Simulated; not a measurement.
## Single run: SmCo₂B₂

The input file (plane waves):

```yaml
crystal:
  lattice:
    - [-1.76661511, 1.76661511, 4.77476945]
    - [1.76661511, -1.76661511, 4.77476945]
    - [1.76661511, 1.76661511, -4.77476945]
  atoms:
    - { symbol: Co, position: [0.75, 0.25, 0.5] }
    - { symbol: Co, position: [0.25, 0.75, 0.5] }
    - { symbol: Sm, position: [0.0, 0.0, 0.0], spin: 5.0 }
    - { symbol: B, position: [0.375, 0.375, 0.0] }
    - { symbol: B, position: [0.625, 0.625, 0.0] }
kpoints:
  mp_grid: { grid: [7, 7, 7], shift: [0, 0, 0] }
magnetization:
  spin_polarized: true
scf:
  occupations: { method: fermi_dirac }
  convergence: { dr2_threshold: 0.0 }
  max_iter: 75
hamiltonian:
  pseudopotentials: { kind: paw }
  xc: pbe
  hubbard:
    projectors: all-electron-ortho-atomic
    sites:
      - { species: Co, l: d, u_eff: 2.89 }
      - { species: Sm, l: f, u_eff: 5.24 }
basis:
  ecutwfc: 420
output:
  forces: true
  stress: true
  eigenvalues: true
```

Run with:

```bash
dft run input.yaml --threads 1 --pin off --max-ram 2560MiB --backend cpu --events-out ev --progress --plain --runs-dir out
```

Origin of the cell: a database entry, scaled a little.

Output:

```
Error: invalid value for `scf.convergence.dr2_threshold`: must be finite and > 0; got 0 eV
```

What is wrong with this input?

It holds a threshold that can't be met: `scf.convergence.dr2_threshold` typed as 0.0. The input was rejected before any iteration.

The run behind this (5 atoms in its input) lasted 0.01 s of wall time on one thread of Intel Xeon 6975P-C (Granite Rapids). The host was shared, so the time is rough. The program was a development build.
